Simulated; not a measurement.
A scan (energy over volume and axial ratio; atoms clamped) gave these values. Level of theory: r2SCAN (plane waves to 500 eV, PAW, scalar-relativistic).

The shear modulus C′ = (C11 − C12)/2 (fit, atoms clamped) is 8.4 GPa.

### Question
Of these crystals, all scanned alike, which one is it?
A) Mo (bcc, W type)
B) CdTe (zinc blende)
C) hypothetical YSi (rock salt)
D) Si (diamond)

### Answer
B, CdTe (zinc blende). The others have, for the shear modulus C′ = (C11 − C12)/2: Si 53 GPa, YSi 72 GPa, Mo 156 GPa

All were relaxed with their symmetry unable to fall. Mo is run without spin polarisation. Spin-orbit coupling is left out. YSi is run without spin polarisation. YSi was placed on the rocksalt prototype; in this space group it isn't among the measured cells at hand, so it is a hypothetical phase, unless it forms under other conditions.

(A scan under strain: stresses follow from slopes of the energy per volume, elastic moduli from its curvatures.)
